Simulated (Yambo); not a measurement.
```
CELL_PARAMETERS angstrom
      4.45493    -2.43793     0.00000
      4.45493     2.43793     0.00000
     -3.35898     0.00000     8.04757
ATOMIC_POSITIONS crystal
  O  0.42070 0.17090 0.30877
  O  0.57930 0.82910 0.69123
  O  0.82910 0.57930 0.19123
  O  0.17090 0.42070 0.80877
  O  0.04505 0.95495 0.75000
  O  0.95495 0.04505 0.25000
  O  0.00000 0.50000 0.50000
  O  0.50000 0.00000 0.00000
  Si 0.04966 0.32572 0.31317
  Si 0.95034 0.67428 0.68683
  Si 0.67428 0.95034 0.18683
  Si 0.32572 0.04966 0.81317
```

The geometry is that of Materials Project entry mp-557837, symmetrised and not relaxed again.

Where are the main features of Im ε from RPA with local fields on LDA bands (Yambo; 4×4×2 mesh, 134 bands, 3 Ry local-field block, 0.2 eV broadening; field along y)?

Peaks at 9.4 eV (2.6), 12.1 eV (1.8), 14.6 eV (2.1), heights in brackets. Structure narrower than a few tenths of an eV can come from the finite k mesh. Convergence of the RPA response with its 4×4×2 mesh was not tested. No excitonic effects at this level. 

This is not the ordinary phase of the substance.
